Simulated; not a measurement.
InAs:
```
CELL_PARAMETERS angstrom
      0.00000     2.87513     2.87513
      2.87513     0.00000     2.87513
      2.87513     2.87513     0.00000
ATOMIC_POSITIONS crystal
  As 0.00000 0.00000 0.00000
  In 0.50000 0.50000 0.50000
```

Relaxed with PBE.

Q: Which orbitals make up the states near the Fermi level in plane-wave PAW PBE?

A: Within 0.5 eV of the Fermi level: As 4p 72 %, In 5p 15 %, In 5s 10 %. Projections are on Löwdin-orthogonalised atomic valence shells; empty p or d shells of many metals are not among them.

Q: Tabulate the density of states.

A: States/eV per cell of 2 atoms, in 0.25 eV bins, energy from the Fermi level.

| E (eV) | total | As 4p | In 5p | In 5s |
|---|---|---|---|---|
| -7.85 | 0.00 | 0.00 | 0.00 | 0.00 |
| -7.60 | 0.00 | 0.00 | 0.00 | 0.00 |
| -7.35 | 0.00 | 0.00 | 0.00 | 0.00 |
| -7.10 | 0.00 | 0.00 | 0.00 | 0.00 |
| -6.85 | 0.00 | 0.00 | 0.00 | 0.00 |
| -6.60 | 0.00 | 0.00 | 0.00 | 0.00 |
| -6.35 | 0.27 | 0.14 | 0.00 | 0.12 |
| -6.10 | 0.49 | 0.25 | 0.02 | 0.22 |
| -5.85 | 0.70 | 0.33 | 0.03 | 0.31 |
| -5.60 | 1.04 | 0.47 | 0.05 | 0.46 |
| -5.35 | 1.16 | 0.51 | 0.06 | 0.51 |
| -5.10 | 1.03 | 0.44 | 0.07 | 0.44 |
| -4.85 | 0.94 | 0.40 | 0.09 | 0.36 |
| -4.60 | 0.93 | 0.42 | 0.18 | 0.23 |
| -4.35 | 0.38 | 0.17 | 0.03 | 0.12 |
| -4.10 | 0.50 | 0.23 | 0.08 | 0.13 |
| -3.85 | 0.59 | 0.28 | 0.14 | 0.13 |
| -3.60 | 0.66 | 0.33 | 0.17 | 0.12 |
| -3.35 | 0.74 | 0.38 | 0.20 | 0.11 |
| -3.10 | 0.79 | 0.42 | 0.22 | 0.10 |
| -2.85 | 0.83 | 0.47 | 0.24 | 0.08 |
| -2.60 | 0.93 | 0.55 | 0.27 | 0.08 |
| -2.35 | 1.10 | 0.67 | 0.31 | 0.07 |
| -2.10 | 1.29 | 0.83 | 0.36 | 0.06 |
| -1.85 | 1.24 | 0.81 | 0.33 | 0.06 |
| -1.60 | 1.23 | 0.81 | 0.31 | 0.06 |
| -1.35 | 1.22 | 0.82 | 0.29 | 0.07 |
| -1.10 | 1.21 | 0.83 | 0.26 | 0.07 |
| -0.85 | 1.21 | 0.85 | 0.24 | 0.07 |
| -0.60 | 1.23 | 0.88 | 0.22 | 0.08 |
| -0.35 | 1.24 | 0.91 | 0.19 | 0.09 |
| -0.10 | 1.27 | 0.96 | 0.17 | 0.10 |
| 0.15 | 1.08 | 0.82 | 0.12 | 0.11 |
| 0.40 | 0.41 | 0.17 | 0.10 | 0.12 |
| 0.65 | 0.40 | 0.13 | 0.11 | 0.14 |
| 0.90 | 0.46 | 0.15 | 0.13 | 0.15 |
| 1.15 | 0.53 | 0.17 | 0.15 | 0.17 |
| 1.40 | 0.61 | 0.20 | 0.17 | 0.19 |
| 1.65 | 0.74 | 0.26 | 0.20 | 0.23 |
| 1.90 | 1.08 | 0.43 | 0.25 | 0.34 |
| 2.15 | 0.98 | 0.34 | 0.26 | 0.29 |
| 2.40 | 0.95 | 0.24 | 0.35 | 0.20 |
| 2.65 | 0.40 | 0.10 | 0.14 | 0.09 |
| 2.90 | 0.28 | 0.05 | 0.15 | 0.04 |
| 3.15 | 0.46 | 0.07 | 0.27 | 0.04 |
| 3.40 | 0.75 | 0.10 | 0.47 | 0.05 |
| 3.65 | 1.09 | 0.12 | 0.74 | 0.05 |
| 3.90 | 1.16 | 0.13 | 0.78 | 0.04 |
| 4.15 | 1.26 | 0.15 | 0.76 | 0.04 |
| 4.40 | 1.23 | 0.17 | 0.65 | 0.04 |
| 4.65 | 1.30 | 0.20 | 0.60 | 0.06 |

Space group Fm-3m (rock salt). The cell is a constructed one: a structure type filled with these elements; the Crystallography Open Database copy checked does not list it. It is not the phase usual at ambient conditions (space group No. 216). The PBE relaxation kept the symmetry of its start; its stability against distortions is not shown here. The volume moved by 17 % from the start of the relaxation. Scalar-relativistic: spin–orbit coupling is off unless named, which matters more the heavier the elements.

Potentials: the later of the program's two PAW sets.
